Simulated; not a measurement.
Here is the system:

Li2Te:
Space group Fm-3m (No. 225); a = b = c = 6.444 Å, α = β = γ = 90.00°

| atom | site | symmetry | x | y | z |
|---|---|---|---|---|---|
| Li | 8c | -43m | 0.2500 | 0.2500 | 0.2500 |
| Te | 4a | m-3m | 0.0000 | 0.0000 | 0.0000 |
(The calculation used a cell of 3 atoms; values per cell refer to that cell.)

This is the PBEsol-relaxed structure.

Q: All from plane-wave PAW PBEsol, unless another level is named. Predict the hole effective mass with spin–orbit coupling, band 1 of 2 at the edge.

A: 0.55 along [100], 1.1 along [110], 1.3 along [111] (mₑ).

Q: Next, the HSE06 gap on the PBEsol cell?

A: 3.16 eV.

Q: And the hole effective mass, band 3 of 3 at the edge?

A: 0.29 along [100], 0.21 along [110], 0.19 along [111] (mₑ).

The cell was relaxed with PBEsol under the symmetry of its start; of distortions, only those at the zone centre were tested. Scalar-relativistic: spin–orbit coupling is off unless named, which matters more the heavier the elements.

Potentials: the later of the program's two PAW sets.
